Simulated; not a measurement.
**Polymorphs of CrCl2**

6 relaxations of CrCl2 ended in 6 distinct structures. Computed with PBE-D3(BJ) (plane waves to 420 eV, PAW, scalar-relativistic).

| # | space group | Pearson | type | E − E(lowest) (eV/atom) | V (Å³/atom) | coordination | runs ending here | spin order |
|---|---|---|---|---|---|---|---|---|
| 1 | P6₃mc | hP6 | – | 0.00 | 21.18 | – | 1 | ferromagnetic |
| 2 | P-3m1 | hP3 | CdI2 type | 0.00 | 21.15 | Cl 3 (trigonal pyramidal), Cr 6 (octahedral) | 1 | ferromagnetic |
| 3 | R-3m | hR3 | – | 0.00 | 21.23 | – | 1 | ferromagnetic |
| 4 | P-3m1 | hP6 | – | 0.01 | 22.17 | – | 1 | ferromagnetic |
| 5 | R-3m | hR3 | – | 0.02 | 23.09 | – | 1 | ferromagnetic |
| 6 | P6₃/mmc | hP6 | – | 0.02 | 23.10 | – | 1 | ferromagnetic |

Coordination numbers (neighbours up to the widest gap in distance over summed covalent radii, below 1.35; n+m marks a second, longer set; metal–metal contacts left out). All are gapless at this level. P6₃mc, hP6, ferromagnetic is the lowest of the structures calculated here, level within the accuracy with P-3m1, hP3, CdI2 type, ferromagnetic; R-3m, hR3, ferromagnetic; P-3m1, hP6, ferromagnetic.

CrCl2 has the hexagonal space group P6₃mc (No. 186), Pearson symbol hP6. Cell: a = b = 3.584 Å, c = 11.425 Å, α = β = 90.00°, γ = 120.00°. Cl1 on 2b is coordinated by 3 Cr at 2.488 Å (trigonal pyramidal). Cr on 2b is coordinated by 6 Cl at 2.488 Å (octahedral). Cl2 on 2a is surrounded by 3 Cr at 2.490 Å (trigonal pyramidal). (Neighbours: up to the widest gap in distance over summed covalent radii, below 1.35, at either atom; cation-cation and far metal-metal contacts left out.)

Each run could gain symmetry but not lose that of its start, so entries can be saddle points. All of these are generated cells (placed on structure types, drawn at random, substituted or restacked) that were not matched to a known phase here. Each structure is listed in the lowest spin state found for it. The real structure of this composition may not be among these. Static energies at zero pressure. Each cell has its own k-point mesh; energy differences are given only to the digits this allows. Spin states reached: ferromagnetic; spin orders were not searched systematically. The d or f electrons are treated with no Hubbard U. A magnetic insulating state can be missed without it.
